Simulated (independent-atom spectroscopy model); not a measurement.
# Al₃Pd₂: electron backscattering and penetration

Material: Al₃Pd₂, density 6.137 g/cm³ (from a DFT-relaxed cell). Monte Carlo simulation with 6000 electron tracks, free-atom Dirac elastic cross sections and the Joy-Luo stopping power; no straggling, secondaries or channelling.

Beam tilt 70° from the normal.

```
beam (keV)  backscatter coefficient  mean exit energy / beam energy  depth holding 99 % of tracks (nm)  median deposition depth (nm)  radius holding 90 % of exits (nm)
         3                     0.58                            0.77                                 65                            14                                 42
         5                     0.59                            0.79                                140                            32                                 90
        15                     0.60                            0.81                                820                           200                                500
```

Run: 0.52 s of CPU time on 1 thread of Intel(R) Xeon(R) Processor @ 2.60GHz (shared host), peak memory 0.87 GiB.
